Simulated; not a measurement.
Data sheet: ScB$_{2}$ (DFT)

ScB$_{2}$:
```cif
data_B2Sc
_chemical_formula_sum 'Sc1 B2'
_space_group_name_H-M_alt 'P 1'
_space_group_IT_number 1
_cell_length_a 4.67268
_cell_length_b 4.67268
_cell_length_c 4.67268
_cell_angle_alpha 146.935
_cell_angle_beta 146.935
_cell_angle_gamma 47.460
loop_
_space_group_symop_operation_xyz
  'x, y, z'
loop_
_atom_site_label
_atom_site_type_symbol
_atom_site_fract_x
_atom_site_fract_y
_atom_site_fract_z
_atom_site_occupancy
Sc1 Sc 0.00000 0.00000 0.00000 1
B1 B 0.28843 0.28843 0.00000 1
B2 B 0.71157 0.71157 0.00000 1
```

Space group I4/mmm (No. 139), MoSi2 or CaC2 type; conventional cell a = b = 2.659 Å, c = 8.555 Å, α = β = γ = 90.00°.

Method: PBEsol (plane waves, PAW). The cell and atoms are relaxed at this level. Other levels are named where they apply.

### Cell and energy

```yaml
volume_per_atom: 10.08 Å³
density: 3.65 g/cm³
Formation energy from the elements (no fitted shifts): 0.38 eV/atom
```

### Electronic structure

```yaml
electronic_character: metallic (no gap)
Density of states at the Fermi level: 0.56 states/eV per atom (mean over ±0.08 eV)
```

### Mechanics

```yaml
Bulk modulus (Birch–Murnaghan fit): 149 GPa
Pressure derivative B′: 3.8
```

### Phonons

```yaml
highest_zone_centre_frequency: 565 cm⁻¹
zone_centre_stability: unstable, softest mode 236i cm⁻¹
```

The cell is a constructed one: a structure type filled with these elements; neither database checked (COD, Materials Project) lists it. COD files the formula under space group No. 191. Its standing as an ambient phase is unchecked. The cell was relaxed with PBEsol under the symmetry of its start. The run is not spin-polarised. As this level gives no gap, phonon frequencies hold no LO–TO term and depend on the k-mesh and smearing (Fermi–Dirac, 0.1 eV here). The references are the lowest solids computed at this level, not always the standard phases.

Potentials: the earlier of the program's two PAW sets. The files were generated under PBE; for other functionals the program regenerates the frozen cores, and for LDA and PBEsol the local potential too.
